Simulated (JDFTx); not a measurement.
RhBi(1 0 -1 0) slab cut from bulk RhBi (space group P6_3/mmc, indices of the conventional cell, lattice of the Materials Project entry mp-1064554, not re-optimised): 6 atoms in 5 planes, a 1x1 cell of 23.51 Å² (|a| = 4.134, |b| = 5.687 Å), 4.7 Å between the outermost planes, Bi outermost, slab composition Rh2Bi4, cell height 20.8 Å, 6×4×1 k mesh, Fermi smearing 0.01 Ha, no spin polarisation. Whether this polymorph is the ambient one wasn't checked.

Profiles through the double layer of this slab, charged, in CANDLE, water, 1 M KF; PBE, GBRV ultrasoft potentials, plane waves to 20/100 Ha, JDFTx (a modified build). z is the height above the outermost atoms, φ the plane-averaged electrostatic potential energy of an electron (zero in the bulk liquid), ρ_b the bound charge of solvent and ions, s the cavity shape function (0 in the solid, 1 in the liquid).

```json
[
 {"z (Å)": "0.90", "n (e/Å³)": "0.0983", "s": "0.00", "φ (eV)": "-1.528", "ρ_b (10⁻³ e/Å³)": "-1.91"},
 {"z (Å)": "1.36", "n (e/Å³)": "0.0283", "s": "0.01", "φ (eV)": "-0.793", "ρ_b (10⁻³ e/Å³)": "-4.27"},
 {"z (Å)": "1.82", "n (e/Å³)": "0.0078", "s": "0.08", "φ (eV)": "-0.229", "ρ_b (10⁻³ e/Å³)": "-4.49"},
 {"z (Å)": "2.29", "n (e/Å³)": "0.0021", "s": "0.25", "φ (eV)": "-0.063", "ρ_b (10⁻³ e/Å³)": "-1.32"},
 {"z (Å)": "2.75", "n (e/Å³)": "0.0005", "s": "0.52", "φ (eV)": "-0.040", "ρ_b (10⁻³ e/Å³)": "0.23"},
 {"z (Å)": "3.21", "n (e/Å³)": "0.0001", "s": "0.77", "φ (eV)": "-0.032", "ρ_b (10⁻³ e/Å³)": "0.09"},
 {"z (Å)": "3.67", "n (e/Å³)": "0.0000", "s": "0.94", "φ (eV)": "-0.027", "ρ_b (10⁻³ e/Å³)": "0.02"},
 {"z (Å)": "4.13", "n (e/Å³)": "0.0000", "s": "1.00", "φ (eV)": "-0.023", "ρ_b (10⁻³ e/Å³)": "0.00"},
 {"z (Å)": "4.60", "n (e/Å³)": "0.0000", "s": "1.00", "φ (eV)": "-0.020", "ρ_b (10⁻³ e/Å³)": "-0.01"},
 {"z (Å)": "5.06", "n (e/Å³)": "0.0000", "s": "1.00", "φ (eV)": "-0.017", "ρ_b (10⁻³ e/Å³)": "-0.01"},
 {"z (Å)": "5.52", "n (e/Å³)": "0.0000", "s": "1.00", "φ (eV)": "-0.015", "ρ_b (10⁻³ e/Å³)": "-0.01"},
 {"z (Å)": "5.98", "n (e/Å³)": "0.0000", "s": "1.00", "φ (eV)": "-0.012", "ρ_b (10⁻³ e/Å³)": "-0.01"},
 {"z (Å)": "6.45", "n (e/Å³)": "0.0000", "s": "1.00", "φ (eV)": "-0.011", "ρ_b (10⁻³ e/Å³)": "-0.01"},
 {"z (Å)": "6.91", "n (e/Å³)": "0.0000", "s": "1.00", "φ (eV)": "-0.009", "ρ_b (10⁻³ e/Å³)": "-0.01"},
 {"z (Å)": "7.37", "n (e/Å³)": "0.0000", "s": "1.00", "φ (eV)": "-0.008", "ρ_b (10⁻³ e/Å³)": "0.00"},
 {"z (Å)": "7.83", "n (e/Å³)": "0.0000", "s": "1.00", "φ (eV)": "-0.007", "ρ_b (10⁻³ e/Å³)": "0.00"}
]
```

Question: Is the electrode positively or negatively charged, and roughly by how much?

Answer: Positively: σ = 8.8 μC/cm² per face. The liquid's bound charge is of the opposite sign overall, and far from the surface φ decays with the screening length (3.0 Å).
